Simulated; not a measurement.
hypothetical AlP (space group P6_422)

```yaml
crystal:
  lattice:
    - [3.85085, 0.00000, 0.00000]
    - [-1.92543, 3.33494, 0.00000]
    - [0.00000, 0.00000, 8.69026]
  atoms:
    - { symbol: Al, position: [0.00000, 0.50000, 0.33333] }
    - { symbol: Al, position: [0.50000, 0.50000, 0.66667] }
    - { symbol: Al, position: [0.50000, 0.00000, 0.00000] }
    - { symbol: P, position: [0.00000, 0.50000, 0.83333] }
    - { symbol: P, position: [0.50000, 0.50000, 0.16667] }
    - { symbol: P, position: [0.50000, 0.00000, 0.50000] }
```

Two coordinates are scanned: the volume, and the ratio of the stretch along z (the conventional c axis) to the stretch across it. Atoms keep their fractional coordinates.

Computed with PBE (plane waves to 420 eV, PAW, scalar-relativistic). k mesh 10×10×4 (Γ-centred), Fermi-Dirac smearing 0.05 eV. Stress and pressure are positive under compression. AlP was placed on the given prototype; in this space group it isn't among the measured cells at hand, so it is a hypothetical phase, unless it forms under other conditions; the measured ambient cells at hand have space group No. 216. AlP was relaxed with its symmetry unable to fall. The relaxation of AlP began in P3_121 and ended in this group.

Changes of σzz (GPa) from the point V/V₀ = 1.000, (c/a)/(c/a)₀ = 1.000 when one coordinate moves alone (two changes are said to add if the coupling is within 5 % of the smaller one, nearly so within 20 %):

```csv
point,change
"V/V₀ = 1.000, (c/a)/(c/a)₀ = 0.960",2.94
"V/V₀ = 1.000, (c/a)/(c/a)₀ = 0.980",1.51
"V/V₀ = 0.920, (c/a)/(c/a)₀ = 1.000",9.79
"V/V₀ = 0.960, (c/a)/(c/a)₀ = 1.000",4.38
"V/V₀ = 1.040, (c/a)/(c/a)₀ = 1.000",-3.55
"V/V₀ = 1.080, (c/a)/(c/a)₀ = 1.000",-6.43
"V/V₀ = 1.000, (c/a)/(c/a)₀ = 1.020",-1.58
"V/V₀ = 1.000, (c/a)/(c/a)₀ = 1.040",-3.23
```

Problem. What is the change at V/V₀ = 1.040, (c/a)/(c/a)₀ = 1.020, where both move, and how far is it from the sum?

Solution. The sum of the single changes is -3.55 + (-1.58) = -5.13; the calculation gives -5.09, so they add (within 5 % of the smaller single change).

Problem. What is the change at V/V₀ = 0.920, (c/a)/(c/a)₀ = 0.980, where both move, and how far is it from the sum?

Solution. The sum of the single changes is 9.79 + (1.51) = 11.30; the calculation gives 11.36, so they add (within 5 % of the smaller single change).

Problem. Do the two effects add at V/V₀ = 0.920, (c/a)/(c/a)₀ = 1.040? Give the computed change.

Solution. The sum of the single changes is 9.79 + (-3.23) = 6.56; the calculation gives 6.36, so the coupling contributes -0.20 (under 20 % of the smaller single change, nearly additive).

(A scan under strain: stresses follow from slopes of the energy per volume, elastic moduli from its curvatures.)
